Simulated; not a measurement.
MgF$_{2}$ (space group Pa-3)

```yaml
crystal:
  lattice:
    - [4.86783, 0.00000, 0.00000]
    - [0.00000, 4.86783, 0.00000]
    - [0.00000, 0.00000, 4.86783]
  atoms:
    - { symbol: Mg, position: [0.00000, 0.50000, 0.50000] }
    - { symbol: Mg, position: [0.50000, 0.50000, 0.00000] }
    - { symbol: Mg, position: [0.50000, 0.00000, 0.50000] }
    - { symbol: Mg, position: [0.00000, 0.00000, 0.00000] }
    - { symbol: F, position: [0.34103, 0.15897, 0.84103] }
    - { symbol: F, position: [0.65897, 0.84103, 0.15897] }
    - { symbol: F, position: [0.15897, 0.84103, 0.34103] }
    - { symbol: F, position: [0.84103, 0.15897, 0.65897] }
    - { symbol: F, position: [0.84103, 0.34103, 0.15897] }
    - { symbol: F, position: [0.15897, 0.65897, 0.84103] }
    - { symbol: F, position: [0.65897, 0.65897, 0.65897] }
    - { symbol: F, position: [0.34103, 0.34103, 0.34103] }
```

The slice is a {100} plane (indices of the conventional cell) through the point (0.659, 0.841, 0.159) (fractional), spanned by u = [100] and v = [010] in vectors of this cell: u (4.87 Å) and v (4.87 Å, at 90° to u). It covers one period; positions are fractions (u, v).

Level of theory: LDA (plane waves to 420 eV, PAW, scalar-relativistic). k mesh 6×6×6. These are valence fields of a PAW run, semicore shells included where kept as valence: close to a nucleus they are smooth pseudo fields. MgF2 was relaxed with its symmetry unable to fall. This structure of MgF2 comes from the Materials Project and wasn't matched to a measured cell, so whether it has been observed is unchecked; the measured ambient cells at hand have space group No. 136.

Q: Sketch the electrostatic potential energy of an electron, from the cell's mean on this plane as a map.

A: 
| v \ u | 0.00 | 0.14 | 0.29 | 0.43 | 0.57 | 0.71 | 0.86 |
|---|---|---|---|---|---|---|---|
| 0.86 | x | 7.8 | 8.0 | 8.2 | 8.4 | 6.2 | 4.3 |
| 0.71 | 3.4 | 8.0 | 8.4 | 8.5 | 7.4 | 0.8 | <0.0 |
| 0.57 | 3.3 | x | x | 8.6 | 7.6 | 1.6 | <0.0 |
| 0.43 | 6.9 | x | x | 7.6 | 8.4 | 6.5 | 6.3 |
| 0.29 | 8.7 | 6.2 | 1.2 | 1.8 | 7.1 | 8.7 | 8.4 |
| 0.14 | x | 4.4 | <0.0 | <0.0 | 6.1 | 8.5 | 7.8 |
| 0.00 | x | x | 3.4 | 3.3 | 6.9 | 8.7 | x |

Values: electrostatic potential energy of an electron, from the cell's mean, in eV. Points within 0.8 Å of a nucleus are blanked (x), as the pseudised field means little there. Values under 0 eV are set to 0. The zero, the cell's mean, hangs on the PAW cores.
